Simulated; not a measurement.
Ga₂S₃ in space group Cc (No. 9; Pearson symbol mS20) at seven volumes, r²SCAN in a plane-wave PAW code, shape and atoms relaxed at each. One row is withheld.

```csv
V (Å³/atom),P (GPa),gap on the k-mesh (eV)
19.993,?,?
20.652,2.69,2.47
21.312,1.21,2.39
21.971,0.00,2.33
22.630,-0.98,2.27
23.289,-1.78,2.21
23.948,-2.46,2.15
```

Q: Fit the shown pressures and predict the withheld one.

A: Third-order Birch–Murnaghan: P = (3/2)B₀(x^(7/2) − x^(5/2))[1 + (3/4)(B′ − 4)(x − 1)] with x = (V₀/V)^(2/3). Least squares on the six rows gives V₀ = 21.975 Å³/atom, B₀ = 36.34 GPa, B′ = 5.63. At V = 19.993, x = 1.0650 and P = 4.48 GPa. The run itself gave 4.51 GPa.

Q: Do the same for the gap.

A: A parabola in y = ln(V/V₀) gives E_g = 2.33 + (-2.1)y + (1)y² eV; at y = -0.0945 that is 2.54 eV. The run gave 2.55 eV.

The first step of the workflow began from a Materials Project structure, measured or hypothetical; the Crystallography Open Database files this formula in space group No. 9, but the cells were not matched. Whether it is the stable phase at ambient conditions was not checked. The cell was relaxed with r²SCAN under the symmetry of its start; its stability against distortions is not shown here. Scalar-relativistic: spin–orbit coupling is off unless named, which matters more the heavier the elements.

Potentials: the later of the program's two PAW sets.
